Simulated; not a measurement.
Computed with an electronic-structure code, DFT PBE, scalar-relativistic, plane waves, PAW. Settings: cutoff 420 eV, Γ-centred meshes spaced at most about 0.3 Å⁻¹, and about 0.25 Å⁻¹ or finer for metals (2π included), Gaussian smearing. No spin polarisation.

All energies are static (0 K, no zero-point motion).

Two relaxed structures of CsNbCl2:

A.

```cif
data_structure
_symmetry_space_group_name_H-M 'P4/mmm'
_symmetry_Int_Tables_number 123
_cell_length_a 3.3301
_cell_length_b 3.3301
_cell_length_c 8.4323
_cell_angle_alpha 90.000
_cell_angle_beta 90.000
_cell_angle_gamma 90.000
_cell_volume 93.51
loop_
_atom_site_label
_atom_site_type_symbol
_atom_site_symmetry_multiplicity
_atom_site_Wyckoff_symbol
_atom_site_fract_x
_atom_site_fract_y
_atom_site_fract_z
_atom_site_occupancy
Cs1 Cs 1 d 0.50000 0.50000 0.50000 1
Nb1 Nb 1 c 0.50000 0.50000 0.00000 1
Cl1 Cl 2 g 0.00000 0.00000 0.82381 1
```

B.

```cif
data_structure
_symmetry_space_group_name_H-M 'P6/mmm'
_symmetry_Int_Tables_number 191
_cell_length_a 7.9926
_cell_length_b 7.9926
_cell_length_c 11.4543
_cell_angle_alpha 90.000
_cell_angle_beta 90.000
_cell_angle_gamma 120.000
_cell_volume 633.69
loop_
_atom_site_label
_atom_site_type_symbol
_atom_site_symmetry_multiplicity
_atom_site_Wyckoff_symbol
_atom_site_fract_x
_atom_site_fract_y
_atom_site_fract_z
_atom_site_occupancy
Cs1 Cs 2 e 0.00000 0.00000 0.76916 1
Nb1 Nb 2 c 0.33333 0.66667 0.00000 1
Cl1 Cl 3 f 0.50000 0.00000 0.00000 1
Cl2 Cl 1 b 0.00000 0.00000 0.50000 1
```

**Question.** Which would you expect to be lower, and how large is the difference?

**Answer.** A is lower, by 100 meV/atom. A has space group P4/mmm (No. 123), 23.4 Å³/atom and no gap on its mesh; B has space group P6/mmm (No. 191), 79.2 Å³/atom and no gap. Counting Cl atoms around Cs and Nb (those within 1.25 times the shortest such distance or 1.15 times the sum of covalent radii, 1.27 where that leaves under three), A has Cs 8, Nb 8 and B has Cs 1, Nb 3. In A, Cs has 4 Cs at 3.33 Å, 8 Cl at 3.61 Å and 2 Nb at 4.22 Å; Nb has 8 Cl at 2.78 Å, 4 Nb at 3.33 Å and 2 Cs at 4.22 Å; around Cl lie 4 Nb at 2.78 Å, 1 Cl at 2.97 Å, 4 Cl at 3.33 Å and 4 Cs at 3.61 Å. In B, Cs is surrounded by 1 Cl at 3.08 Å; Nb is surrounded by 3 Cl at 2.31 Å; Cl on a site of symmetry mmm has 2 Nb at 2.31 Å; 1 more site not described. Both come from invented guesses.

No dispersion correction is applied, so the spacing and binding between layers, chains or molecules are poorly described (P6/mmm), and this can change margins and order among such cells. Cells relaxed within their symmetry can be saddle points.
